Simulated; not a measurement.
A starting guess for CdO:

```
CELL_PARAMETERS angstrom
      3.34495     0.00000     0.00000
     -1.67248     2.89681     0.00000
      0.00000     0.00000     4.66204
ATOMIC_POSITIONS crystal
  Cd 0.00000 0.00000 0.00000
  Cd 0.00000 0.00000 0.50000
  O  0.33333 0.66667 0.25000
  O  0.66667 0.33333 0.75000
```

Problem. What pressure does DFT-PBE with PAW potentials find here?

Solution. 49.5 GPa.

Problem. Cell and atoms are relaxed under the start's symmetry. What changes?

Solution. The volume grows by 21.9 % and the energy changes by -635 meV/atom; space group P6_3/mmc. Structure at the end of this first relaxation, on a coarse k-mesh:
```
CELL_PARAMETERS angstrom
      3.31061     0.00000     0.00000
     -1.65531     2.86708     0.00000
      0.00000     0.00000     5.80092
ATOMIC_POSITIONS crystal
  Cd 0.00000 0.00000 0.00000
  Cd 0.00000 0.00000 0.50000
  O  0.33333 0.66667 0.25000
  O  0.66667 0.33333 0.75000
```

The cell is a constructed one: a structure type filled with these elements; neither database checked (COD, Materials Project) lists it. It is not the phase usual at ambient conditions (space group No. 225). Symmetry was held in the PBE relaxation; its stability against distortions is not shown here.

Potentials: the later of the program's two PAW sets.
